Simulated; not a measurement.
The relaxed structure here is a generated cell of WC: the first start was made by placing the elements on the sites of a structure type, and the end was not matched to a known phase here, so it may be hypothetical. Known forms of WC include space group No. 187.

A relaxed structure of WC. Method: r2SCAN (plane waves to 500 eV, PAW, scalar-relativistic).

```xyz
4
Lattice="2.9088 0.0000 0.0000 -1.4544 2.5191 0.0000 0.0000 0.0000 5.7272" Properties=species:S:1:pos:R:3 pbc="T T T"
W      0.0000     0.0000     0.0000
W      0.0000     0.0000     2.8636
C      0.0000     1.6794     1.4318
C      1.4544     0.8397     4.2954
```

Question: Determine the symmetry and give the standard cell with its independent sites.

Answer: Space group P6₃/mmc (No. 194); a = 2.909 Å, b = 2.909 Å, c = 5.727 Å, α = 90.00°, β = 90.00°, γ = 120.00°

```tsv
atom	site	symmetry	x	y	z
W	2a	-3m.	0.0000	0.0000	0.0000
C	2c	-6m2	0.3333	0.6667	0.2500
```

This is the NiAs type.

Question: Give the shortest distances between elements (the closest pairs, up to four, under 3.6 Å).

Answer: C–W 2.21 Å; W–W 2.86 Å; C–C 2.91 Å.

```yaml
volume_per_atom: 10.49 Å³
band_gap: zero (metallic)
Density of states at the Fermi level: about 0.31 states/eV/atom (0.05 eV Fermi–Dirac broadening, 18×18×8 k-mesh)
```

No spin polarisation in the result.

The run could not lose the symmetry of its start; a randomly shaken copy of 8 atoms returns to this structure.

All atoms sit on sites fixed by symmetry, so only the cell could relax.
